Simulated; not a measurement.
Elements on the sites of an ideal hcp lattice, at a guessed lattice constant:

```
Si Sc
1.0
     4.60528    2.65886    0.00000
     0.00000    5.31772    4.91230
     4.60528   -2.65886    4.91230
Si Sc
6 6
Direct
  0.04167 0.62500 0.62500
  0.04167 0.95833 0.29167
  0.54167 0.79167 0.45833
  0.95833 0.04167 0.70833
  0.45833 0.87500 0.87500
  0.45833 0.20833 0.54167
  0.04167 0.29167 0.95833
  0.54167 0.45833 0.79167
  0.54167 0.12500 0.12500
  0.95833 0.37500 0.37500
  0.95833 0.70833 0.04167
  0.45833 0.54167 0.20833
```

Cell and atoms were relaxed without symmetry on coarser meshes and computed once more. These are results of DFT r2SCAN, scalar-relativistic, plane waves, PAW, not measurements.

Cutoff 500 eV; k points 6×7×5 on the computed 12-atom cell (Γ-centred); Gaussian smearing, width 0.10 eV; no spin polarisation.

The relaxation ran on 3×2×2 (shifted) and then 4×4×3 k points with a smearing of 0.1 eV, from sites shaken by 0.02 Å.

What does the relaxation give?

A volume of 18.09 Å³/atom and no gap on the mesh. The atoms leave their sites by 1.37 Å (root mean square) and 2.08 Å at most, and the cell stretches by up to 20.8 % at fixed volume, so the lattice hasn't survived.

```
Si Sc
1.0
     5.14511    1.71290   -0.02463
    -0.34265    4.22170    4.86913
     5.47694   -2.37879    4.98851
Si Sc
6 6
Cartesian
  4.7027 1.6490 5.7233
  1.0479 3.2785 5.6921
  5.4476 3.2937 4.0974
  8.3568 0.0200 5.7547
  7.2694 2.5437 9.0538
  3.9571 -0.0486 4.1532
  5.7835 -0.8271 6.3354
  7.2736 2.5160 6.2783
  3.6189 4.1447 6.2474
  6.5313 0.7977 3.5739
  4.6984 1.6776 8.4983
  2.8760 2.4274 3.5412
```

Cost: 2 runs of about 39 core-minutes in all (earlier runs that led there not counted), on Arm Neoverse V1 (shared hosts).